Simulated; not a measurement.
MgTe:
```xyz
4
Lattice="4.2323 0.0000 0.0000 -2.1162 3.6653 0.0000 0.0000 0.0000 6.8819" Properties=species:S:1:pos:R:3 pbc="T T T"
Mg     0.0000     0.0000     0.0000
Mg     0.0000     0.0000     3.4409
Te     0.0000     2.4435     1.7205
Te     2.1162     1.2218     5.1614
```

Relaxed with PBE. Special points in fractions of this cell's reciprocal vectors: Γ (0.000, 0.000, 0.000); M (0.500, 0.000, 0.000); K (0.333, 0.333, 0.000); A (0.000, 0.000, 0.500); L (0.500, 0.000, 0.500); H (0.333, 0.333, 0.500).

**Question.** List the band energies nearest the valence-band maximum at these points for PBE (plane waves, PAW).

**Answer.** In eV from the valence-band maximum; about four levels below and three above (degenerate sets whole), none deeper than 8.9 eV; points with the same levels are listed once.

| k | below | above |
|---|---|---|
| Γ | -0.57 -0.57 -0.16 -0.16 0.00 | 1.79 2.95 5.16 |
| M | -2.84 -1.87 -1.85 -0.57 | 2.30 2.39 3.28 |
| K | -2.75 -2.75 -2.74 -2.13 -2.13 | 0.84 5.63 6.08 6.08 |
| A | -0.36 -0.36 -0.36 -0.36 | 2.93 2.93 5.00 5.00 5.00 5.00 |
| L | -1.46 -1.46 -1.32 -1.32 | 2.11 2.11 3.67 3.67 |
| H | -3.53 -3.53 -0.69 -0.69 | 3.36 3.36 3.46 3.46 |

Space group P6_3/mmc (NiAs type). The cell is a constructed one: a structure type filled with these elements; the Crystallography Open Database copy checked does not list it. COD files the formula under space group No. 186, so this cell is another polymorph or a model. Its standing as an ambient phase is unchecked. The cell was relaxed with PBE under the symmetry of its start; its stability against distortions is not shown here. Spin–orbit coupling is left out wherever it is not named.

Potentials: the later of the program's two PAW sets.
